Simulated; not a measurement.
AgI:
```
CELL_PARAMETERS angstrom
      4.56036     0.00000     0.00000
     -2.28018     3.94938     0.00000
      0.00000     0.00000     7.45149
ATOMIC_POSITIONS crystal
  Ag 0.33333 0.66667 0.00240
  Ag 0.66667 0.33333 0.50240
  I  0.33333 0.66667 0.37750
  I  0.66667 0.33333 0.87750
```

PBEsol (plane waves, PAW) gives a gap of 1.23 eV without spin–orbit coupling, maximum at Γ, minimum at Γ.

What happens when spin–orbit coupling is switched on?

The gap decreases by 0.23 eV, to 1.00 eV; maximum at Γ, minimum at Γ.

Give the electron effective mass with spin–orbit coupling.

0.14, 0.15, 0.15 mₑ (principal values).

Give the hole effective mass with spin–orbit coupling.

0.23, 0.23, 1.3 mₑ (principal values).

Space group P6_3mc (wurtzite). Symmetry was held in the PBEsol relaxation. The run is not spin-polarised.

Potentials: the earlier of the program's two PAW sets. The files were generated under PBE; for other functionals the program regenerates the frozen cores, and for LDA and PBEsol the local potential too.
